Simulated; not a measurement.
**Convex hull of W–F**

All numbers below come from DFT PBE, scalar-relativistic, plane waves, PAW. Settings: cutoff 420 eV, Γ-centred meshes spaced at most about 0.3 Å⁻¹, and about 0.25 Å⁻¹ or finer for metals (2π included), Gaussian smearing. Spin is collinear in cells that carry moments; the others ran without spin or lost their moments.

Energies over the elements count from the elements' standard structures at the same level (F₂ as a molecule), with no fitted energy shifts.

All energies are static (0 K, no zero-point motion). Weakly bound directions are ill-defined at this level, which has no dispersion term (WF2 P-3m1, WF4 P-1, WF6 Pnma). These runs have no spin–orbit coupling, which can matter for W. Kohn–Sham gaps at this level usually fall short of measured ones. In W2F3 P6/mmm an odd number of electrons in the primitive cell allows no gap without spin; a larger cell or a magnetic state could open one. A magnetic state wasn't ruled out in cells without spin, among them W3F Pm-3n, W3F2 R-3c, WF Cmcm, W2F3 P6/mmm, WF2 P-3m1. Another magnetic order may lie lower.

Database cells and invented structures were relaxed alike (other known phases may be missing); the table has the lowest at each composition.

```
phase    lowest structure                                          reached from  V (Å³/atom)  ΔE_f (eV/atom)  above hull (eV/atom)  gap on mesh (eV)  sum of site moments (μB/atom)
  W3F     Pm-3n (No. 223)                                      A15 type (Pm-3n)         15.1           0.777                 1.571              0.00                              -
 W3F2      R-3c (No. 167)                             anti-corundum type (R-3c)         14.6           0.191                 1.462              0.00                              -
   WF       Cmcm (No. 63)                     random cell with space group Cmcm         13.2          -0.774                 0.815              0.00                              -
 W2F3    P6/mmm (No. 191)  A-type sesquioxide type (P-3m1), changed on relaxing         14.4          -0.917                 0.990              0.00                              -
  WF2     P-3m1 (No. 164)                                a known structure type         14.2          -1.215                 0.903              0.00                              -
  WF3  P6_3/mmc (No. 194)                            anti-Na3As type (P6_3/mmc)         11.6          -1.338                 1.045              0.00                           0.39
  WF4         P-1 (No. 2)    a relaxed cell, shaken at random and relaxed again         16.8          -2.342                 0.200              1.35                              -
  WF5     F-43m (No. 216)                                    Be5Au type (F-43m)          9.2          -0.384                 2.264              0.00                           0.11
  WF6       Pnma (No. 62)                              a Materials Project cell         19.6          -2.724                 0.000              5.17                              -
```

On the hull of the phases computed: WF6.

WF4 in this cell would release 200 meV/atom by parting into 6.7 % W + 93.3 % WF6 (shares of atoms). WF in this cell would release 0.81 eV/atom by parting into 41.7 % W + 58.3 % WF6 (shares of atoms). WF2 in this cell would release 0.90 eV/atom by parting into 22.2 % W + 77.8 % WF6 (shares of atoms). Some structure types and database cells were kept out of the candidates from the start, so a known form may be missing.
